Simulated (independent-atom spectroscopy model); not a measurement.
Simulated ion backscattering from a thin film (Rutherford cross sections with L'Ecuyer screening, mean atomic weights, no energy loss or resonances); ideal resolution, and atoms about as light as the ion give no peak. Conditions: 2 MeV ⁴He ions, scattering angle 150°.

Question: Which composition gives this spectrum?

| energy (keV) | relative intensity |
| --- | --- |
| 1591 | 13.8 |
| 1824 | 66.6 |
| 1859 | 100.0 |

In this model the signal per atom, relative to the largest, is 0.138 for the peak at 1591, 0.666 for the peak at 1824, 1.00 for the peak at 1859.

A. Dy₂Tl₃Zn₂
B. DyTlZn
C. Dy₃Tl₂Zn
D. Dy₂TlZn

Answer: B. Assignments: 1591 Zn, 1824 Dy, 1859 Tl. Intensity over signal per atom gives Zn 13.8/0.138 ≈ 100, Dy 66.6/0.666 ≈ 100, Tl 100.0/1.00 ≈ 100, in the ratio 1 : 1 : 1.
